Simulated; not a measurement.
According to PBE+D3(BJ) (plane waves, PAW), Ge$_{2}$Sb$_{2}$Te$_{5}$ in the trigonal phase (P-3m1; Pearson symbol hP9) relaxes to a = 4.232 Å, c = 16.873 Å. Ge has 6 nearest neighbours from 2.96 Å (octahedral); Sb has 6 nearest neighbours from 2.99 Å (octahedral); Te on 1a has 6 nearest neighbours from 2.98 Å (octahedral); Te on 2d has 6 nearest neighbours from 2.96 Å (octahedral). Its formation energy from the elements is -0.12 eV/atom, with no fitted shifts.

The Kohn–Sham gap is 0.13 eV (smallest direct gap 0.13 eV). The valence maximum lies at Γ and the conduction minimum on the K–Γ line, 84 % of the way from K (6 equivalent valleys). Gap from PBE+D3(BJ) with spin–orbit coupling: none (metallic). Electrons at the band edge weigh 0.036, 0.16, 0.31 mₑ (principal values). The hole mass is 0.011, 0.011, 0.19 mₑ (principal values).

Symmetry was held in the PBE+D3(BJ) relaxation. The references are the lowest solids computed at this level, not always the standard phases. Spin–orbit coupling is left out wherever it is not named.

Potentials: the earlier of the program's two PAW sets.
